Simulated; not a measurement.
The computed numbers are results of PBE, scalar-relativistic (no spin polarisation) in a plane-wave PAW code at 600 eV, 10×10×10 k-mesh, Gaussian smearing of 0.05 eV; PAW files: the program's generated set soft_2.

A crystal of composition AgX, relaxed at this level of theory, gives this pattern between 10° and 80°.

Cu Kα1 powder pattern (kinematic, no thermal factors).
```csv
2θ (°),relative intensity
24.41,17
28.26,100
40.40,77
47.77,10
50.03,28
58.46,13
64.30,4
66.18,36
73.46,27
78.74,4
```

**Question.** Which lattice and cell does the pattern come from?

**Answer.** Cubic, space group Fm-3m (No. 225), a = 6.310 Å, b = 6.310 Å, c = 6.310 Å, α = 90.00°, β = 90.00°, γ = 90.00°. The line positions fix the lattice at most, not the space group, and lines under 1 % of the strongest aren't listed; this is the group of the computed cell.

A compound AgX has these computed properties.

```json
{
 "Band gap": "zero (semimetal)",
 "Density of states at the Fermi level": "about 0.0003 states/(eV·atom) (so small a value isn't resolved on this mesh)",
 "Bader charges": "Ag 0.23; X -0.23 e",
 "Formation energy from the elements (0 K, uncorrected)": "-0.07 eV/atom",
 "Bulk modulus (Birch–Murnaghan)": "33 GPa",
 "Pressure derivative B0′": "5.5"
}
```

Sites: Ag on 4a, X on 4b.

**Question.** Which element is X?
A. Bi
B. Fr
C. At

**Answer.** C. X is At, so the compound is AgAt.

This is a trial structure made by placing the elements on a prototype's sites, so it needn't be the stable form.

Scalar-relativistic only: spin–orbit splittings of the heavy atoms' levels are missing. The cutoff lies a little under the one recommended for one of the datasets.

Run times: 8 of the runs behind this (PBE single point; inputs of 2 atoms) took 6.1 to 26 s of wall time each (median 6.5 s), on 2 threads (processor not recorded). The program was a development build.
